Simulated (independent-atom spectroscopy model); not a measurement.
**X-ray reflectivity of MoSe₂ / In₂O₃ / B₄C / Al₂O₃ / Si**

Model calculation of the specular X-ray reflectivity by Parratt recursion with Névot-Croce roughness and Henke factors; no beam divergence or background; θ is the grazing angle of incidence, not 2θ. Photon energy 8047.8 eV; layers from the top.

```
layer  density (g/cm³)  thickness (nm)  roughness of its top (nm)
MoSe₂             6.33            9.28                       0.21
In₂O₃             6.25            25.2                       0.56
  B₄C             2.25              29                       0.83
Al₂O₃             3.93            6.72                        0.1
   Si             2.33       substrate                       0.61
```

(θ (°), log₁₀ R): (0.060, -0.01), (0.070, -0.01), (0.080, -0.01), (0.090, -0.01), (0.100, -0.01), (0.110, -0.01), (0.120, -0.02), (0.130, -0.02), (0.140, -0.02), (0.150, -0.02), (0.160, -0.02), (0.170, -0.02), (0.180, -0.03), (0.190, -0.03), (0.200, -0.03), (0.210, -0.03), (0.220, -0.04), (0.230, -0.04), (0.240, -0.04), (0.250, -0.05), (0.260, -0.05), (0.270, -0.06), (0.280, -0.06), (0.290, -0.07), (0.300, -0.08), (0.310, -0.10), (0.320, -0.13), (0.330, -0.17), (0.340, -0.26), (0.350, -0.44), (0.360, -0.65), (0.370, -0.74), (0.380, -0.85), (0.390, -0.85), (0.400, -0.82), (0.410, -0.97), (0.420, -1.45), (0.430, -2.04), (0.440, -1.37), (0.450, -1.13), (0.460, -1.15), (0.470, -1.36), (0.480, -1.64), (0.490, -1.68), (0.500, -1.64), (0.510, -1.78), (0.520, -2.19), (0.530, -2.26), (0.540, -1.78), (0.550, -1.53), (0.560, -1.48), (0.570, -1.58), (0.580, -1.83), (0.590, -2.17), (0.600, -2.34), (0.610, -2.27), (0.620, -2.24), (0.630, -2.29), (0.640, -2.27), (0.650, -2.14)

The reflectivity stays below one half from 0.35° on. Away from its ends the grid shows 6 minima deeper than 0.02 in log₁₀ R, and log₁₀ R is -2.1 at 0.65°.
